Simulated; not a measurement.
Crystals of one structure type (wurtzite) and one family of elements, relaxed and computed with LDA (plane waves, PAW).

| crystal | V (Å³/atom) | highest Γ mode, no LO–TO term (cm⁻¹) |
|---|---|---|
| BN | 5.76 | 1135 |
| GaN | 11.05 | 698 |
| BP | 11.32 | 817 |
| BAs | 13.23 | ? |
| AlP | 20.05 | 439 |
| GaAs | 21.97 | 270 |
| AlAs | 22.29 | 364 |

Task: Fit a straight line to ln ω against ln V and predict the withheld value.

Result: Least squares on the 6 shown rows: ln ω = -0.96 × ln V + (8.835), with a scatter of 16 %. For BAs this gives 576. The run itself gave 714, above the line by more than the scatter.

Not the usual ambient phase: BN, wurtzite; BP, wurtzite; BAs, wurtzite; AlP, wurtzite; GaAs, wurtzite; AlAs, wurtzite. All cells were relaxed under the symmetry of their starts (and spin orders); stability against distortions was not tested throughout. Spin–orbit coupling is left out wherever it is not named.

Potentials: the later of the program's two PAW sets.
